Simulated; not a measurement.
According to DFT-PBE with PAW potentials, MoIr in the orthorhombic phase (Pmma; Ir on 2f, Mo on 2e) relaxes to a = 4.455 Å, b = 2.773 Å, c = 4.845 Å. Ir has 12 nearest neighbours from 2.73 Å (anticuboctahedral); Mo has 12 nearest neighbours from 2.73 Å (anticuboctahedral). Against the elements it lies at -0.33 eV/atom, with no fitted shifts.

Electronic character: metallic (no gap).

An equation-of-state fit gives a bulk modulus of 308 GPa.

The workflow started from an entry of the Crystallography Open Database (COD). Whether it is the stable phase at ambient conditions was not checked. The cell was relaxed with PBE under the symmetry of its start; whether a distortion lowers the energy is not shown. No spin polarisation was allowed. Axis ratios of metals converge slowly with the k-mesh, so a and c are less sure than the volume. The references are the lowest solids computed at this level, not always the standard phases. Spin–orbit coupling is left out wherever it is not named.

Potentials: the later of the program's two PAW sets.
